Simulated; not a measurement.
The relaxed structure here is a generated cell of TiTe2: the first start was made by placing the elements on the sites of a structure type, and the end was not matched to a known phase here, so it may be hypothetical. Known forms of TiTe2 include space group No. 164.

A relaxed structure of TiTe$_{2}$. Method: PBE (plane waves to 420 eV, PAW, scalar-relativistic).

```
CELL_PARAMETERS angstrom
      0.00000     3.44333     3.44333
      3.44333     0.00000     3.44333
      3.44333     3.44333     0.00000
ATOMIC_POSITIONS crystal
  Te 0.25000 0.25000 0.25000
  Te 0.75000 0.75000 0.75000
  Ti 0.00000 0.00000 0.00000
```

Problem. Find the space group and the Wyckoff positions (tolerance 0.01 Å).

Solution. Space group Fm-3m (No. 225); a = b = c = 6.8867 Å, α = β = γ = 90.00°

| atom | site | symmetry | x | y | z |
|---|---|---|---|---|---|
| Te | 8c | -43m | 0.2500 | 0.2500 | 0.2500 |
| Ti | 4a | m-3m | 0.0000 | 0.0000 | 0.0000 |

This is the AFLOW prototype AB2_cF12_225_a_c (C1, as in CaF2).

Problem. Give the shortest distances between elements (the closest pairs, up to four, under 3.6 Å).

Solution. Te–Ti 2.98 Å; Te–Te 3.44 Å.

```yaml
volume_per_atom: 27.22 Å³
band_gap: no gap (metallic)
Density of states at the Fermi level: about 1.8 states/eV/atom (0.05 eV Fermi–Dirac broadening, 12×12×12 k-mesh)
```

No spin polarisation in the result. A magnetic state may lie lower.

The run could not lose the symmetry of its start: the end is stationary, and may be a saddle point rather than a minimum.

All atoms sit on sites fixed by symmetry, so only the cell could relax.
